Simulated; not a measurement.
Relaxed C (space group R-3m):

```yaml
crystal:
  lattice:
    - [1.22764, 0.70878, 3.34924]
    - [-1.22764, 0.70878, 3.34924]
    - [0.00000, -1.41755, 3.34924]
  atoms:
    - { symbol: C, position: [0.33335, 0.33335, 0.33335] }
    - { symbol: C, position: [0.66665, 0.66665, 0.66665] }
```

Scan: atom 2 (C, nearest neighbour C at 1.418 Å; its periodic images, 2.5 Å or more away, move with it) is displaced along Cartesian [111], direction (0.577, 0.577, 0.577) in Cartesian axes, by s. The other atoms stay.

All values below come from r2SCAN+rVV10 (plane waves to 500 eV, PAW, scalar-relativistic). k mesh 13×13×13 (Γ-centred), Fermi-Dirac smearing 0.05 eV. E stands for the smeared free energy. Left out: 1 of 11 points, with atoms too close for the PAW data. As the smearing reaches across the gap at some points, energies and forces of such displacements shift with the k mesh and the smearing. C was relaxed with its symmetry unable to fall. The relaxation of C began in C2/m and ended in this group. This is one of several known forms of C; the measured ambient cells at hand have space group No. 194 or 225 or 227. The zero of ΔE is the undisplaced structure. The last digit holds for this mesh only.

```tsv
s (Å)	ΔE (meV/cell)
-0.430	2675.4
-0.344	1933.5
-0.258	1222.8
-0.172	584.8
-0.086	154.1
0.000	0.0
0.086	164.4
0.172	671.7
0.258	1515.6
0.344	2702.1
```

What force constant k = d²E/ds² at s = 0 does the table give?

43 eV/Å². It is the second difference of the nearest points, corrected with the next pair.

With k = 43.18 eV/Å² from the forces, is the well harmonic out to s = 0.344 Å?

½ks² = 2555 meV/cell against the computed 2702 meV/cell, so the well is stiffer than harmonic there.

(A displaced cell: forces are minus the slopes of the energy, force constants its curvatures, and phonons follow from these.)
